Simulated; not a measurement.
Computed frozen-phonon scan: HgS (zinc blende)

Relaxed HgS (zinc blende):

```xyz
4
Lattice="0.0000 5.9283 5.9283 2.9642 2.9642 5.9283 2.9642 2.9642 0.0000" Properties=species:S:1:pos:R:3 pbc="T T T"
S      4.4463     4.4463     4.4463
S      4.4463     7.4104     7.4104
Hg     0.0000     0.0000     0.0000
Hg     2.9642     5.9283     2.9642
```

The atoms are displaced by Q × the pattern below (from a DFPT mode at X = (0.5, 0.5, 0.0), largest move 1; Q in Å), at fixed cell. (q is in reciprocal vectors of the primitive cell; the cell shown is doubled to hold the pattern.)

| atom | x | y | z |
|---|---|---|---|
| S1 | 0.000 | 0.000 | 1.000 |
| S2 | 0.000 | 0.000 | -1.000 |

Atoms not listed stay in place.

All values below come from r2SCAN (plane waves to 500 eV, PAW, scalar-relativistic). k mesh 10×10×10 (Γ-centred), Fermi-Dirac smearing 0.05 eV. The energy includes the smearing's −TS. With partly filled bands, energies and forces of such displacements shift with the k mesh and the smearing. At this level the bands of HgS touch or barely overlap. HgS was relaxed with its symmetry unable to fall. Spin-orbit coupling is left out, though Hg is heavy. ΔE is measured from the undisplaced structure.

```
Q (Å)   ΔE (meV/cell)  −dE/dQ from forces (eV/Å)
------  -------------  -------------------------
-0.100             86                      1.712
-0.083             60                      1.427
-0.067             38                      1.143
-0.050             21                      0.857
-0.033             10                      0.572
-0.017              2                      0.286
0.000               0                      0.000
0.017               2                     -0.286
0.033              10                     -0.572
0.050              21                     -0.857
0.067              38                     -1.143
0.083              60                     -1.427
0.100              86                     -1.712
```

What the scan shows:

The energy at Q = 0.100 Å comes out as 86 meV/cell. Space group of the distorted cell: P-4m2 (No. 115), lowered from F-43m. Symmetry of the curve: even: the same for both signs. Shape of the curve: a single well with its minimum at or next to zero displacement. Harmonic wavenumber from the curvature (finite differences): 270 cm⁻¹.

The 13 points together took around 10 core-minutes (rough).

(A displaced cell: forces are minus the slopes of the energy, force constants its curvatures, and phonons follow from these.)
